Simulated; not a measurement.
A distorted cell of SnS (rock salt):

```yaml
crystal:
  lattice:
    - [0.00000, 5.69341, 5.69341]
    - [2.84671, 0.00000, 2.84671]
    - [2.84671, 2.84671, 0.00000]
  atoms:
    - { symbol: Sn, position: [0.29259, 0.47161, 0.47161] }
    - { symbol: Sn, position: [0.70741, 0.52839, 0.52839] }
    - { symbol: S, position: [0.00000, 0.00000, 0.00000] }
    - { symbol: S, position: [0.50000, 0.00000, 0.00000] }
```

Level of theory: LDA (plane waves to 420 eV, PAW, scalar-relativistic). k mesh 5×10×10 (Γ-centred), Fermi-Dirac smearing 0.05 eV. Stress and pressure are positive under compression. As the smearing reaches across the gap at some points, energies and forces of such displacements shift with the k mesh and the smearing. SnS was relaxed with its symmetry unable to fall. This is one of several known forms of SnS; the measured ambient cells at hand have space group No. 62.

Task: Predict the force on every atom, in eV/Å.

Result: 
```tsv
atom	Fx	Fy	Fz
Sn1	1.397	-1.397	-1.397
Sn2	-1.397	1.397	1.397
S3	0.000	0.000	0.000
S4	0.000	0.000	0.000
```

Task: Give the stress tensor in GPa and the pressure.

Result: 
```
    1.8      1.5      1.5
    1.5      1.8     -1.5
    1.5     -1.5      1.8
```
The pressure, a third of the trace, is 1.8 GPa.

(For displaced atoms, the force is minus the slope of the energy, and its curvature is a force constant, which sets phonon frequencies.)
